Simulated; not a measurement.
## TiO2: an elastic constant from a strain scan

Method: DFT LDA, scalar-relativistic, plane waves, PAW. Cutoff 420 eV, Γ-centred 6×6×4 k-points, Gaussian smearing of 0.05 eV. No spin polarisation. Energies are free energies at this smearing, counted from the undisturbed cell; pressure is positive in compression.

Zero of the scan (relaxed at this level; this form isn't the usual structure):

```yaml
crystal:
  lattice:
    - [5.42535, 0.00000, 0.00000]
    - [-2.71267, 4.69849, 0.00000]
    - [0.00000, 0.00000, 5.88207]
  atoms:
    - { symbol: Ti, position: [0.45671, 0.00000, 0.33333] }
    - { symbol: Ti, position: [0.00000, 0.45671, 0.66667] }
    - { symbol: Ti, position: [0.54329, 0.54329, 0.00000] }
    - { symbol: O, position: [0.41479, 0.28644, 0.22588] }
    - { symbol: O, position: [0.71356, 0.12835, 0.55921] }
    - { symbol: O, position: [0.87165, 0.58521, 0.89254] }
    - { symbol: O, position: [0.28644, 0.41479, 0.77412] }
    - { symbol: O, position: [0.12835, 0.71356, 0.44079] }
    - { symbol: O, position: [0.58521, 0.87165, 0.10746] }
```

The cell is strained by ε times the Voigt pattern (0, 0, 0, 0, 1, 0) (xx, yy, zz, yz, xz, xy; engineering shear) with fractional coordinates fixed. The cell holds 9 atoms in V0 = 149.94 Å³. The stress column is τ = (1/V0) dE/dε, got from the stress tensor σ (compression positive) at each point as −det(1 + εP) σ : P(1 + εP)⁻¹, with P the pattern as a tensor.

```csv
ε,ΔE (meV/atom),τ (GPa)
-0.0175,1.495,-1.671
-0.0150,1.097,-1.432
-0.0125,0.758,-1.193
-0.0100,0.464,-0.955
-0.0075,0.254,-0.716
-0.0050,0.112,-0.477
-0.0025,0.024,-0.239
0.0000,0.000,0.000
0.0025,0.024,0.239
0.0050,0.112,0.477
0.0075,0.254,0.716
0.0100,0.464,0.955
0.0125,0.758,1.193
0.0150,1.097,1.432
0.0175,1.495,1.671
0.0200,?,?
```

Task: Which combination of elastic constants does this scan measure, and how large is it?

Result: For small ε, τ = τ0 + Kε with K = pᵀCp, which for this pattern is C55 in the Cartesian frame shown. The parabola through τ at ε = -0.0025, 0 and 0.0025 has slope K = 95 GPa at zero. The energies per cell, E = NΔE, of the wider pair ε = ±0.0175 give K = 2[E(ε₊)/ε₊ − E(ε₋)/ε₋]/[(ε₊ − ε₋)V0] = 94 GPa, in agreement. These are clamped-ion values.

Task: Predict the withheld row at ε = 0.0200 from the harmonic law, and compare.

Result: ΔE = V0(τ0 ε + Kε²/2)/N = 1.984 meV/atom and τ = 1.91 GPa. The calculation gives 1.948 meV/atom and 1.91 GPa, a miss of 1.8 % of the harmonic energy, so the harmonic law still holds here.

Forces appear on the atoms along this scan, and letting them relax would lower the energy and soften the response.

Timing: 9 of the runs behind this (LDA single point; inputs of 9 atoms) needed 4.1 to 14 s of wall time each (median 13 s), on 2 threads of AMD EPYC 9R45 (Zen 5) or Intel Xeon 6975P-C (Granite Rapids). Launch command: `dft run input.yaml --threads 2 --pin off --max-ram 5120MiB --backend cpu --events-out ev --progress --plain --runs-dir out`. The hosts were shared, and the program was a development build.
